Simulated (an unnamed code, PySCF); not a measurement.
Br4Si (SMILES Br[Si](Br)(Br)Br): properties at several levels of theory

**Molecular properties.** Dipole moment: 0.00 D (PBE/def2-TZVP, PySCF) [1]. Highest occupied level: -7.39 eV (PBE/def2-TZVP, PySCF) [1]. Mean static polarisability: 103 bohr³ (PBE/def2-TZVP, PySCF) [1]. Orbital gap: 4.94 eV (PBE/def2-TZVP, PySCF) [1]. Atomisation energy: 328.6 kcal/mol (CCSD(T)/CBS(def2-TZVPP,def2-QZVPP) + [CCSDT(Q) - CCSD(T)]/def2-SVP, the unnamed code) [2]. Atomisation energy De: 327.6 kcal/mol (CCSD(T)/CBS(def2-TZVPPD,def2-QZVPPD), the unnamed code) [3].

[1] gas phase, geometry ωB97X-D3(BJ)/def2-SVP. [2] electronic, to ground-state atoms. No spin-orbit coupling. [3] geometry B3LYP-D3(BJ)/def2-TZVP (unnamed code). Frozen core, no spin-orbit coupling.

Read each number with its level of theory.
